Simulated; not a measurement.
CeO2:
```
CELL_PARAMETERS angstrom
      0.00000     2.71868     2.71868
      2.71868     0.00000     2.71868
      2.71868     2.71868     0.00000
ATOMIC_POSITIONS crystal
  Ce 0.00000 0.00000 0.00000
  O  0.75000 0.75000 0.75000
  O  0.25000 0.25000 0.25000
```

Relaxed with r²SCAN. Special points in fractions of this cell's reciprocal vectors: Γ (0.000, 0.000, 0.000); X (0.500, 0.000, 0.500); U (0.625, 0.250, 0.625); K (0.375, 0.375, 0.750); L (0.500, 0.500, 0.500); W (0.500, 0.250, 0.750).

Question: List the band energies nearest the valence-band maximum at these points for DFT-r²SCAN with spin–orbit coupling with PAW potentials.

Answer: In eV from the valence-band maximum; about four levels below and three above (degenerate sets whole), none deeper than 8.9 eV; points with the same levels are listed once.

```csv
k,below,above
Γ,-0.58 -0.58 -0.58 -0.58,2.47 2.47 2.61 2.61 2.61 2.61
X,-0.81 -0.81 -0.61 -0.61,2.17 2.17 2.39 2.39
U,-0.76 -0.76 -0.34 -0.34,2.18 2.18 2.38 2.38
L,-0.84 -0.84 -0.72 -0.72,2.12 2.12 2.44 2.44
W,-0.73 -0.73 -0.69 -0.69,2.17 2.17 2.37 2.37
```

Space group Fm-3m (fluorite). The cell was relaxed with r²SCAN under the symmetry of its start; phonons on a q-mesh show no instability. The workflow began spin-polarised and lost its moments. The volume moved by -22 % from the start of the relaxation. The 4f shell is in the valence. No Hubbard U is applied.

Potentials: the later of the program's two PAW sets.
